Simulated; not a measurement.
Q: MgSb$_{2}$O$_{6}$ in space group P4_2/mnm (No. 136; Mg on 2a, Sb on 4e, O on 8j, O on 4f) is relaxed with plane-wave PAW PBE. What lattice parameters of the conventional cell result?

A: a = 4.733 Å, c = 9.387 Å.

Q: Give the free coordinates with the occupied sites.

A: In one choice of origin and axes:

| atom | site | symmetry | x | y | z |
|---|---|---|---|---|---|
| Mg | 2a | m.mm | 0.0000 | 0.0000 | 0.0000 |
| Sb | 4e | 2.mm | 0.0000 | 0.0000 | 0.3323 |
| O | 8j | ..m | 0.3025 | 0.3025 | 0.3287 |
| O | 4f | m.2m | 0.3102 | 0.3102 | 0.0000 |

Q: Is it a metal or does it have a gap at this level?

A: A gap of 1.06 eV, direct.

The workflow started from a Materials Project entry (that database holds measured and hypothetical structures alike); the Crystallography Open Database files this formula in space group No. 136, but the cells were not matched. Its standing as an ambient phase is unchecked. The PBE relaxation kept the symmetry of its start; whether a distortion lowers the energy is not shown. Spin–orbit coupling is left out wherever it is not named.

Potentials: the later of the program's two PAW sets.
